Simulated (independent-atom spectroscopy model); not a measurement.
# X-ray reflectivity of AlAs / WSe₂ / W / Co / GaAs

Model calculation of the specular X-ray reflectivity by Parratt recursion with Névot-Croce roughness and Henke factors; no beam divergence or background; θ is the grazing angle of incidence, not 2θ. Photon energy 6930.3 eV; layers from the top.

```csv
layer,density (g/cm³),thickness (nm),roughness of its top (nm)
AlAs,3.5,11.1,0.98
WSe₂,9.32,11.3,0.39
W,16.45,7.26,0.18
Co,8.73,3.19,0.51
GaAs,5.32,substrate,0.77
```

(θ (°), log₁₀ R): (0.080, -0.01), (0.110, -0.01), (0.140, -0.02), (0.170, -0.02), (0.200, -0.03), (0.230, -0.04), (0.260, -0.05), (0.290, -0.06), (0.320, -0.08), (0.350, -0.13), (0.380, -0.20), (0.410, -0.30), (0.440, -0.33), (0.470, -0.34), (0.500, -0.43), (0.530, -0.82), (0.560, -1.51), (0.590, -0.85), (0.620, -0.71), (0.650, -0.82), (0.680, -1.07), (0.710, -1.43), (0.740, -1.78), (0.770, -2.11), (0.800, -2.59), (0.830, -3.35), (0.860, -3.04), (0.890, -2.63), (0.920, -2.46), (0.950, -2.41), (0.980, -2.39), (1.010, -2.36), (1.040, -2.35), (1.070, -2.39), (1.100, -2.49), (1.130, -2.64), (1.160, -2.78), (1.190, -2.89), (1.220, -3.00), (1.250, -3.10), (1.280, -3.05), (1.310, -2.89), (1.340, -2.75), (1.370, -2.71), (1.400, -2.78), (1.430, -2.97), (1.460, -3.29), (1.490, -3.72), (1.520, -4.02), (1.550, -3.96), (1.580, -3.88), (1.610, -3.89), (1.640, -4.00), (1.670, -4.16), (1.700, -4.22), (1.730, -3.99), (1.760, -3.69), (1.790, -3.46), (1.820, -3.33), (1.850, -3.29)

The reflectivity stays below one half from 0.44° on. Away from its ends the grid shows 5 minima deeper than 0.02 in log₁₀ R, and log₁₀ R is -3.3 at 1.85°.
